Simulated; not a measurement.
An input:

Input:
```yaml
crystal:
  lattice:
    - [2.2238280092, 1.2839276998, 10.6515483207]
    - [-2.2238280092, 1.2839276998, 10.6515483207]
    - [0.0, -2.5678553995, 10.6515483207]
  atoms:
    - { symbol: Bi, position: [0.3975375284, 0.3975375284, 0.3975375284] }
    - { symbol: Bi, position: [0.6024624716, 0.6024624716, 0.6024624716] }
    - { symbol: Te, position: [0.0, 0.0, 0.0] }
    - { symbol: Te, position: [0.215176111, 0.215176111, 0.215176111] }
    - { symbol: Te, position: [0.784823889, 0.784823889, 0.784823889] }
kpoints:
  mp_grid: { grid: [7, 7, 7] }
basis: { xc_grid: 2 }
hamiltonian:
  xc: pbe
  pseudopotentials: { kind: paw }
scf:
  occupations: { method: gaussian, width: 0.01 }
relax:
  f_tol: 0.01
  max_steps: 60
  cell: { stress_tol: 0.004 }
output: { eigenvalues: true }
```

Problem. How many symmetry operations and irreducible k-points will the run report?

Solution. 12 operations, 44 of 343 k-points.

Problem. With a cutoff of 420 eV, how many plane waves at Γ?

Solution. 3599.

It took around 80 core-seconds (rough) on shared server cores.

Space group R-3m. Symmetry was held in the PBE relaxation. A crystal of weakly bound layers computed without a dispersion correction: the cell and the soft elastic constants depend strongly on that. Scalar-relativistic: spin–orbit coupling is off unless named, which matters more the heavier the elements.

Potentials: the later of the program's two PAW sets.

The program is a plane-wave DFT code.
